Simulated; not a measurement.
Here is the system:

GaS:
```
GaS
1.0
    3.59465     0.00000     0.00000
   -1.79733     3.11306     0.00000
    0.00000     0.00000    16.12721
Ga S
4 4
Cartesian
  0.00000   2.07537   5.25391
  1.79733   1.03769  10.87330
  1.79733   1.03769  13.31751
  0.00000   2.07537   2.80969
  0.00000   2.07537  14.38438
  1.79733   1.03769   1.74283
  1.79733   1.03769   6.32078
  0.00000   2.07537   9.80643
```

This is the r²SCAN-relaxed structure.

**Question.** All from the unnamed program at the r²SCAN level (PAW), unless another level is named. Give the formation energy from the elements (no fitted shifts).

**Answer.** -0.78 eV/atom.

**Question.** Give the smallest direct gap on the standard path.

**Answer.** 2.36 eV.

**Question.** What about the band gap?

**Answer.** 2.12 eV (indirect).

**Question.** Give the conduction-band minimum.

**Answer.** at M (3 equivalent valleys).

**Question.** Predict the valence-band maximum.

**Answer.** at Γ.

Space group P6_3/mmc. The cell was relaxed with r²SCAN under the symmetry of its start. A crystal of weakly bound layers computed without a dispersion correction: the cell and the soft elastic constants depend strongly on that. The references are the lowest solids computed at this level, not always the standard phases. Scalar-relativistic: spin–orbit coupling is off unless named, which matters more the heavier the elements.

Potentials: the earlier of the program's two PAW sets.
